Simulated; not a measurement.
**Hf2Bi3O2 and its competing phases**

Level of theory: DFT PBE, scalar-relativistic, plane waves, PAW. All cells share a 420 eV cutoff and Γ-centred k meshes spaced about 0.3 Å⁻¹ or finer (0.25 for metals, 2π included). No spin polarisation.

Formation energies are uncorrected and refer to the elements' standard structures at the same level (O₂ as a molecule).

All energies are static (0 K, no zero-point motion). These runs have no spin–orbit coupling, which can matter for Bi and Hf. In Hf2Bi3O2 Cmmm an odd number of electrons in the primitive cell allows no gap without spin; a larger cell or a magnetic state could open one. A magnetic state wasn't ruled out in cells without spin, among them Hf2Bi3O2 Cmmm.

The competitors are the elements and 11 reference phases of this chemical system (from databases or known types, among them Bi13O20, Bi2O3, Bi2O5, Bi3O2, Bi4O7, BiO2, Hf2Bi, Hf3Bi), relaxed at the same level; other known phases may be missing.

The candidate was reached from: Tb2Mg3Ni2 type (Cmmm).

```xyz
7
Lattice="1.5416 -15.8816 0.0000 1.5416 15.8816 0.0000 0.0000 0.0000 3.0993" Properties=species:S:1:pos:R:3 pbc="T T T"
Hf    1.5416   -9.9118    0.0000
Hf    1.5416    9.9118    0.0000
Bi    1.5416    3.4297    1.5497
Bi    1.5416   -3.4297    1.5497
Bi    0.0000    0.0000    0.0000
O     1.5416    6.5877    1.5497
O     1.5416   -6.5877    1.5497
```

Question: Where does it stand against these competitors?

Answer: Not stable. Its formation energy is -1.029 eV/atom. The lowest competing mixture at this composition is this:

```csv
phase,space group,source,share of atoms,ΔE_f (eV/atom)
Bi,-,element,0.1429,0.000
HfBi2,Pnnm (No. 58),Materials Project,0.4286,-0.127
HfO2,P2_1/c (No. 14),Materials Project,0.4286,-3.461
```

The mixture lies at -1.538 eV/atom, and the candidate lies 0.51 eV/atom above it. A phase this far over the hull is unlikely to be made.
